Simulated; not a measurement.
Clean, relaxed (100) surface of ScAl, space group Pm-3m (No. 221) (top face towards +c; atoms held fixed, by place in the list: 1, 2, 3):

```yaml
crystal:
  lattice:
    - [3.37910, 0.00000, 0.00000]
    - [0.00000, 3.37910, 0.00000]
    - [0.00000, 0.00000, 25.44775]
  atoms:
    - { symbol: Sc, position: [0.50000, 0.50000, 0.33402] }
    - { symbol: Al, position: [0.00000, 0.00000, 0.40041] }
    - { symbol: Sc, position: [0.50000, 0.50000, 0.46680] }
    - { symbol: Al, position: [0.00000, 0.00000, 0.53355] }
    - { symbol: Sc, position: [0.50000, 0.50000, 0.60072] }
    - { symbol: Al, position: [0.00000, 0.00000, 0.66154] }
```

Level of theory: DFT PBE, scalar-relativistic, plane waves, PAW. Cutoff 420 eV; k points 9×9×1 on the computed 6-atom cell (Γ-centred); Gaussian smearing, width 0.10 eV; no spin polarisation. The cell repeats along c with a dipole correction in the vacuum.

E_ads counts from the clean slab and the free adsorbate (spin-polarised where it has unpaired electrons); negative means bound. With the adsorbate the cell is lengthened along c to keep the vacuum.

(1) CH is put at the hollow (over Sc) at (0.50, 0.50) site, one adsorbate per 11.4 Å². What structure does it relax to?

Each end is the local minimum or symmetric point that its start leads to.

The adsorbed runs have no spin polarisation, so weakly bound open-shell ends lie too high.

Answers

(1) E_ads = -5.95 eV. Contacts: C–Sc 2.12 Å, C–Al 2.41 Å. Bonds within the adsorbate: C–H 1.11 Å.

```xyz
8
Lattice="3.3791 0.0000 0.0000 0.0000 3.3791 0.0000 0.0000 0.0000 28.5477" Properties=species:S:1:pos:R:3 pbc="T T T"
Sc    1.6895    1.6895    8.5000
Al    0.0000    0.0000   10.1895
Sc    1.6895    1.6895   11.8791
Al    0.0000    0.0000   13.5576
Sc    1.6895    1.6895   15.2635
Al    0.0000    0.0000   17.0500
C     1.6895    1.6895   17.3876
H     1.6895    1.6895   18.4977
```

Wall-clock times, where recorded: PBE cell relaxation (2 atoms), 4.8 s on 2 threads; PBE relaxation (5 runs, 2 to 8 atoms), 21 s to 3.4 min each on one thread. They ran on AMD EPYC 7R43 (Zen 3) or Intel Xeon 6975P-C (Granite Rapids), where recorded. Launch command of the longest: `dft run input.yaml --threads 1 --pin off --max-ram 3072MiB --backend cpu --events-out ev --progress --plain --runs-dir out`. Each time covers all that its run computed. Some hosts were shared with other jobs. The program was a development build.
